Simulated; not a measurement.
Starting cell, CaTiO$_{3}$ (cubic perovskite):

```
CaTiO3
1.0
    7.68194     0.00000     0.00000
    3.84097     3.84097     0.00000
    0.00000     0.00000     3.84097
Ca Ti O
2 2 6
Cartesian
  0.00000   0.00000   0.00000
  3.84097   0.00000   0.00000
  1.92049   1.92049   1.92049
  5.76146   1.92049   1.92049
  7.68194   1.92049   1.92049
  3.84097   1.92049   1.92049
  1.92049   1.92049   0.00000
  5.76146   1.92049   0.00000
  1.92049   0.00000   1.92049
  5.76146   0.00000   1.92049
```

A phonon eigenvector at M = (0.5, 0.5, 0.0) is frozen into this cell: atom i moves by Q times the vector below, so Q is the largest atomic displacement, in Å. The cell is held. (q is in reciprocal vectors of the primitive cell; the cell shown is doubled to hold the pattern.)

```tsv
atom	x	y	z
O5	0.000	-1.000	0.000
O6	0.000	1.000	0.000
O9	1.000	0.000	0.000
O10	-1.000	0.000	0.000
```

Atoms not listed stay in place.

Method: PBEsol (plane waves to 420 eV, PAW, scalar-relativistic). k mesh 9×9×9 (Γ-centred), Fermi-Dirac smearing 0.05 eV. E stands for the smeared free energy. Compression counts positive. CaTiO3 is run without spin polarisation. CaTiO3 was relaxed with its symmetry unable to fall. This is a high-temperature form of CaTiO3. ΔE is measured from the undisplaced structure.

```csv
Q (Å),ΔE (meV/cell),P (GPa),−dE/dQ from forces (eV/Å)
-0.660,(withheld),-4.66,(withheld)
-0.550,-208,-4.40,2.884
-0.440,-374,-3.45,0.343
-0.330,-327,-2.24,-1.027
-0.220,-186,(withheld),-1.380
-0.110,-53,-0.29,-0.923
0.000,0,0.00,0.000
0.110,-53,-0.29,0.923
0.220,-186,(withheld),1.380
0.330,-327,-2.24,1.027
0.440,-374,-3.45,-0.343
0.550,-208,-4.40,-2.884
0.660,(withheld),-4.66,(withheld)
```

Problem. Complete the blanks.

Solution. 
- -0.660, ΔE (meV/cell): 309
- -0.660, −dE/dQ from forces (eV/Å): 6.759
- -0.220, P (GPa): -1.09
- 0.220, P (GPa): -1.09
- 0.660, ΔE (meV/cell): 309
- 0.660, −dE/dQ from forces (eV/Å): -6.759

(A displaced cell: forces are minus the slopes of the energy, force constants its curvatures, and phonons follow from these.)
